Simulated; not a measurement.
LiNbO₃:
```
LiNbO3
1.0
    2.59127     1.49607     4.54937
   -2.59127     1.49607     4.54937
    0.00000    -2.99214     4.54937
Li Nb O
2 2 6
Direct
  0.75000   0.75000   0.75000
  0.25000   0.25000   0.25000
  0.00000   0.00000   0.00000
  0.50000   0.50000   0.50000
  0.62958   0.87042   0.25000
  0.37042   0.12958   0.75000
  0.25000   0.62958   0.87042
  0.75000   0.37042   0.12958
  0.87042   0.25000   0.62958
  0.12958   0.75000   0.37042
```

This is the PBEsol-relaxed structure.

Question: All from PBEsol (plane waves, PAW), unless another level is named. Predict the Born charges (a third of the trace).

Answer: Li +1.13, Nb +8.62, O -3.25 e.

Question: And the electronic dielectric constant ε∞ (DFPT)?

Answer: 6.14 (xx = yy), 6.85 (zz).

Space group R-3c. The workflow started from a Materials Project entry (that database holds measured and hypothetical structures alike); the Crystallography Open Database files this formula in space group No. 167, but the cells were not matched. It is not the phase usual at ambient conditions (space group No. 161). Symmetry was held in the PBEsol relaxation; whether a distortion lowers the energy is not shown. The run is not spin-polarised. Spin–orbit coupling is left out wherever it is not named.

Potentials: the earlier of the program's two PAW sets. The files were generated under PBE; for other functionals the program regenerates the frozen cores, and for LDA and PBEsol the local potential too.
